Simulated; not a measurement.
Settings compared: CaCuPtS2

The input file (plane waves):

```yaml
crystal:
  lattice:
    - [3.83253321, 0.0, 0.0]
    - [1.9162671, -8.09974757, 0.0]
    - [0.0, 0.0, -5.97124179]
  atoms:
    - { symbol: Pt, position: [0.233, 0.64, 0.75] }
    - { symbol: Pt, position: [0.873, 0.36, 0.25] }
    - { symbol: Cu, position: [0.506, 0.092, 0.751] }
    - { symbol: Cu, position: [0.598, 0.908, 0.251] }
    - { symbol: Ca, position: [0.282, 0.54, 0.133] }
    - { symbol: Ca, position: [0.822, 0.46, 0.633] }
    - { symbol: S, position: [0.466, 0.168, 0.35] }
    - { symbol: S, position: [0.634, 0.832, 0.85] }
    - { symbol: S, position: [0.166, 0.768, 0.35] }
    - { symbol: S, position: [0.934, 0.232, 0.85] }
  symmetry: { tolerance: 0.0003 }
kpoints:
  mp_grid: { grid: [5, 5, 3], shift: [0, 0, 0] }
magnetization:
  spin_polarized: false
scf:
  occupations: { method: fermi_dirac }
hamiltonian:
  pseudopotentials: { kind: paw }
  xc: r2scan
  hubbard:
    projectors: all-electron-ortho-atomic
    sites: [{ species: Cu, l: d, u_eff: 1.55 }]
basis:
  ecutwfc: 500
output:
  forces: true
  stress: true
  eigenvalues: true
  write_density: true
  write_potential: true
  elf: true
  volumetric_format: npy
```

Launch command:

```bash
dft run input.yaml --threads 1 --pin off --max-ram 2560MiB --backend cpu --events-out ev --progress --plain --runs-dir out
```

Origin of the cell: a known structure type with other elements, at an estimated volume, so it need not be a known compound.

The smearing width isn't typed, so it takes its default of 0.1 eV.

Output of this run (shortened):

```
Warning: crystal.lattice misses the space group found at crystal.symmetry.tolerance 3.0e-4 in a digit that the deck types, which is why this is a warning: making the lattice exact moves one o […]
Pt: projections on atomic orbitals take those of the free atom [Kr 4d10 4f14] 5s2 5p6 5d9 6s1, of charge +0.00 (hamiltonian.pseudopotentials.projection_atoms); the dataset's partial waves lea […]
Cu: projections on atomic orbitals take those of the free atom [Ne] 3s2 3p6 3d10 4s1, of charge +0.00 (hamiltonian.pseudopotentials.projection_atoms); the dataset's partial waves leave at mos […]
Ca: projections on atomic orbitals take those of the free atom [Ne] 3s2 3p6 4s2, of charge +0.00 (hamiltonian.pseudopotentials.projection_atoms); the dataset's partial waves leave at most 2.9 […]
S: projections on atomic orbitals take those of the free atom [Ne] 3s2 3p4, of charge +0.00 (hamiltonian.pseudopotentials.projection_atoms); the dataset's partial waves leave at most 1.6e-7 o […]
Pseudopotentials: kind: paw
Pseudopotential: Pt, paw, valence charge 18, recommended cutoff 500 eV (meta_gga), Pt.paw
Pseudopotential: Cu, paw, valence charge 19, recommended cutoff 500 eV (meta_gga), Cu.paw
Pseudopotential: Ca, paw, valence charge 10, recommended cutoff 500 eV (meta_gga), Ca.paw
Pseudopotential: S, paw, valence charge 6, recommended cutoff 500 eV (meta_gga), S.paw
Functional definition: r2SCAN
[… 20 lines left out …]
Initial density: superposition of atomic densities (chi_scale 0.1, normalization cell, long waves of neutral atoms under a Hubbard term (reshape's long-wave potential 0.27 eV rms, cloud 3.12 Å wide))
Functional: x = r2scan, c = r2scan; τ floored in thin density (d = 2e-4 eV/Å³)
SCF iter   1: F=—  HF=-45619.345896 eV  Δρ=1.77e-1  dr2=1.81e2  dr2_τ=2.45e0
SCF iter   2: F=—  HF=-45617.087665 eV  Δρ=2.23e-1  dr2=4.33e1  dr2_τ=3.32e0  defer=1
SCF iter   3: F=—  HF=-45602.209442 eV  Δρ=5.51e-2  dr2=6.01e0  dr2_τ=3.62e-1  defer=73
SCF iter   4: F=—  HF=-45602.356337 eV  Δρ=4.95e-2  dr2=3.00e0  dr2_τ=8.97e-2  defer=70
SCF iter   5: F=—  HF=-45602.231305 eV  Δρ=9.90e-3  dr2=3.12e-1  dr2_τ=4.41e-3  defer=70
[… 3 lines left out …]
SCF iter   9: F=—  HF=-45602.172230 eV  Δρ=4.46e-4  dr2=3.72e-4  dr2_τ=1.62e-5  defer=70
SCF iter  10: F=—  HF=-45602.172194 eV  Δρ=2.00e-4  dr2=5.28e-5  dr2_τ=4.32e-6  defer=70
SCF iter  11: F=—  HF=-45602.172432 eV  Δρ=5.55e-5  dr2=4.52e-6  dr2_τ=1.86e-7  defer=70
SCF iter  12: F=—  HF=-45602.172432 eV  Δρ=2.03e-5  dr2=5.32e-7  dr2_τ=2.53e-8  defer=70
SCF iter  13: F=-45602.172432 eV  HF=-45602.172432 eV  Δρ=5.90e-6  dr2=3.19e-8  dr2_τ=2.26e-9
SCF 1 converged in 13 iterations: F = -45602.172432 eV  dr2 = 3.19e-8
SCF converged after 13 iterations
Free energy (F): -45602.172432 eV
Harris-Foulkes:  -45602.172432 eV  (|F-HF|=7.04e-9)
Internal energy: -45601.970293 eV  (E = F + TS)
E sigma→0 (E₀):  -45602.071362 eV
Entropy (-TS):   -0.202139 eV (-20.214 meV/atom)
Fermi energy:    10.128710 eV
--- Per-component energies (eV) ---
  E_band       = -1869.684540
  E_kinetic    = 2890.862938
  E_local      = -17734.667663  (includes V_loc(G=0)·N_el)
  E_nonlocal   = 1454.639458
  E_hartree    = 7435.686708
  E_xc         = -1312.264407
  E_vxc        = -1696.678665  (∫ρ·V_xc dr)
  E_hubbard    = 0.466447  (on-site DFT+U / exact-exchange correction)
  E_vhub       = -14.081427  (the Hubbard potential's part of the band-sum identity)
  E_paw        = -26495.415099  (= ΣΔE_a)
  E_vpaw       = -1743.698892  (= ΣTr[D̂ρ^β])
  E_aug_tail   = 0.000597  (compensation charges beyond the density's cutoff)
  E_vtau       = 102.569254  (kinetic-family band-sum trace: ∫τ·v_τ [+ j·A + Jᵃ·Aᵃ] dr)
  E_ewald      = -11839.333670
  E_core_change = -1.945602  (= ΣΔE_core)
  E_smearing   = -0.202139  (= −TS)
  Σ components = -45602.172432   (vs F -45602.172432, Δ=0.00e0)
[… 7 lines left out …]
  atom   7  S      0.023120    -1.163422    -0.770260
  atom   8  S      0.023120     1.163422    -0.770260
  atom   9  S      0.009402    -3.502549    -3.037304
  atom  10  S      0.009402     3.502549    -3.037304
  max |Σ_I F_I| component: 1.51e-4 eV/Å
--- Stress (GPa, compression-positive) ---
       10.188110      -0.000000       0.052199
       -0.000000      12.314742       0.000000
        0.052199       0.000000      17.363158
  P = ⅓ Tr σ = 13.2887 GPa (132.887 kbar)
Occupation matrices written to <dir>
```

The same input was run again with these changes:

1. `hamiltonian.pseudopotentials` { kind: paw } → { kind: nc }; `scf.initial_density.chi_scale` default → 0.3; `hamiltonian.xc` r2scan → revpbe
2. `crystal.symmetry` { tolerance: 0.0003 } → { detect: false }

```tsv
run	end	SCF iterations	P (GPa)	max force component (eV/Å)	moment (μB)	ΔE(σ→0) (meV/atom)
base	converged	13	13.29	4.959	–	0
1	converged	13	15.37	4.898	–	–
2	cut by time	14	–	–	–	–
```

Energies are compared only where functional, datasets, charge and starting cell are the same.

Caveats of the base run: no moments, though an odd count or open d shells may carry them; no spin-orbit coupling, though heavy elements are present; the k mesh is coarse if the cell is a metal.

Run 1: forces of this functional can be a tenth off on datasets made under PBE; the cutoff lies below the datasets' advice.

The base run took 130 s of wall time on 1 CPU thread(s) of a shared host, from the program's own first density.
